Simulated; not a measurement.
Phonons of a relaxed structure of Nb by density-functional perturbation theory (low response-accuracy setting, no LO–TO term) at Γ and zone-boundary points with q components 0 or ½ of the primitive reciprocal vectors. Method: r2SCAN (plane waves to 500 eV, PAW, scalar-relativistic). Γ-centred k-mesh 20×20×20, Fermi–Dirac smearing 0.05 eV. The values are rounded to 5 cm⁻¹; in metals and narrow-gap cells they move by 10 % and more with mesh and smearing.

```xyz
1
Lattice="-1.6515 1.6515 1.6515 1.6515 -1.6515 1.6515 1.6515 1.6515 -1.6515" Properties=species:S:1:pos:R:3 pbc="T T T"
Nb     0.0000     0.0000     0.0000
```

Space group Im-3m (No. 229), bcc (W type).

| q | wavenumbers (cm⁻¹; i marks imaginary) |
|---|---|
| Γ | 0 (×3) |
| N (½, 0, 0) | 135, 170, 170 (the last two are close by accident, not degenerate by symmetry) |
| H (½, ½, ½) | 215 (×3) |

No instability shows at these points (nothing beyond 15i cm⁻¹, the threshold used here). Other wavevectors were not sampled, so this does not prove stability.

The run was non-spin-polarised; magnetic states were not tried.
